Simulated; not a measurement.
# Is this YF6 stable against decomposition?

Theory: DFT PBE, scalar-relativistic, plane waves, PAW. Settings: cutoff 420 eV, Γ-centred meshes spaced at most about 0.3 Å⁻¹, and about 0.25 Å⁻¹ or finer for metals (2π included), Gaussian smearing. Spin is collinear in cells that carry moments; the others ran without spin or lost their moments.

The zero of energy is the elements' standard structures at the same level (F₂ as a molecule); no fitted shifts are applied.

All energies are static (0 K, no zero-point motion). Another magnetic order may lie lower.

The competitors are the elements and 1 reference phase of this chemical system (from databases or known types: YF3), relaxed at the same level; other known phases may be missing.

The candidate was reached from: ordered vacancies on the cation sites of rhenium trioxide.

```
Y F
1.0
     5.46001    0.00000    0.00000
     0.00000    5.46001    0.00000
     0.00000    0.00000    4.35370
Y F
1 6
Direct
  0.00000 0.00000 0.00000
  0.00000 0.00000 0.50000
  0.50000 0.50000 0.50000
  0.28372 0.28372 0.00000
  0.71628 0.71628 0.00000
  0.28372 0.71628 0.00000
  0.71628 0.28372 0.00000
```

Question: Into what would it decompose?

Answer: Its formation energy is -1.862 eV/atom. The lowest competing mixture at this composition is this:

```
 phase    space group   source  share of atoms  ΔE_f (eV/atom)
F₂ gas              -  element          0.4286           0.000
   YF3  Pnma (No. 62)      COD          0.5714          -4.114
```

The mixture lies at -2.351 eV/atom, and the candidate lies 0.49 eV/atom above it. The candidate matches no cell in the subsets of the Crystallography Open Database and the Materials Project at hand. Such a cell could exist only far from equilibrium. It carries parallel moments up to 0.6 μB.
